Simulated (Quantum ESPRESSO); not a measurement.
YVO$_{4}$, space group I4₁/amd (No. 141):

```
VYO4
1.0
   -3.56735     3.56735     3.14835
    3.56735    -3.56735     3.14835
    3.56735     3.56735    -3.14835
Y V O
2 2 8
Cartesian
  0.00000   0.00000   0.00000
  0.00000   3.56735   1.57417
  0.00000   0.00000   3.14835
  3.56735   0.00000   1.57417
  4.88449   0.00000   0.47509
  0.00000   1.31714   2.04926
  2.25021   0.00000   0.47509
  3.56735   2.25021  -1.09909
  1.31714   0.00000   4.24744
  3.56735  -1.31714   2.67326
  2.25021   3.56735   1.09909
  3.56735   1.31714   2.67326
```
The cell comes from the Materials Project (a computed structure). It is YVO4 in I4₁/amd; whether this form has been observed was not checked. Stability against distortions was not tested. The run has no spin polarisation.

```tsv
site	Wyckoff letter	site symmetry
Y	a	-4m2
V	b	-4m2
O	h	m
```

Cores are frozen. Against all-electron runs on small test molecules, this scheme's |Vzz| missed by −2 to +6 % on O. Y, V had no test against all-electron runs. Where η passes 0.9 the sign of Vzz means little.

**Question.** Where does symmetry force the field gradient to vanish or to be axial, and what does a PBE PAW density (pw.x of a modified build of Quantum ESPRESSO, JTH datasets) with the all-electron reconstruction of Petrilli and co-workers give?

**Answer.** 
```
site                                by symmetry  Vzz (a.u.)   η_Q
----  -----------------------------------------  ----------  ----
Y     axial, η = 0 (an axis of order 3 or more)       0.447  0.00
V     axial, η = 0 (an axis of order 3 or more)      -0.443  0.00
O                                     η is free       0.178  0.95
```
